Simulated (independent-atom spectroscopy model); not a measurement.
X-ray reflectivity of V / SrTiO₃

Model calculation of the specular X-ray reflectivity by Parratt recursion with Névot-Croce roughness and Henke factors; no beam divergence or background; θ is the grazing angle of incidence, not 2θ. Photon energy 8047.8 eV; layers from the top.

```
 layer  density (g/cm³)  thickness (nm)  roughness of its top (nm)
     V             6.07            46.3                       0.82
SrTiO₃             5.12       substrate                       0.23
```

| θ (°) | log₁₀ R |
| --- | --- |
| 0.07 | -0.02 |
| 0.09 | -0.02 |
| 0.11 | -0.03 |
| 0.13 | -0.04 |
| 0.15 | -0.04 |
| 0.17 | -0.05 |
| 0.19 | -0.06 |
| 0.21 | -0.07 |
| 0.23 | -0.08 |
| 0.25 | -0.09 |
| 0.27 | -0.11 |
| 0.29 | -0.14 |
| 0.31 | -0.18 |
| 0.33 | -0.28 |
| 0.35 | -0.52 |
| 0.37 | -0.75 |
| 0.39 | -1.02 |
| 0.41 | -1.12 |
| 0.43 | -1.29 |
| 0.45 | -1.50 |
| 0.47 | -1.52 |
| 0.49 | -1.64 |
| 0.51 | -1.86 |
| 0.53 | -1.89 |
| 0.55 | -1.90 |
| 0.57 | -2.07 |
| 0.59 | -2.25 |
| 0.61 | -2.23 |
| 0.63 | -2.23 |
| 0.65 | -2.41 |
| 0.67 | -2.59 |
| 0.69 | -2.55 |
| 0.71 | -2.52 |
| 0.73 | -2.68 |
| 0.75 | -2.90 |
| 0.77 | -2.87 |
| 0.79 | -2.80 |
| 0.81 | -2.91 |
| 0.83 | -3.16 |
| 0.85 | -3.20 |

The reflectivity stays below one half from 0.35° on. Away from its ends the grid shows 3 minima deeper than 0.02 in log₁₀ R, and log₁₀ R is -3.2 at 0.85°.
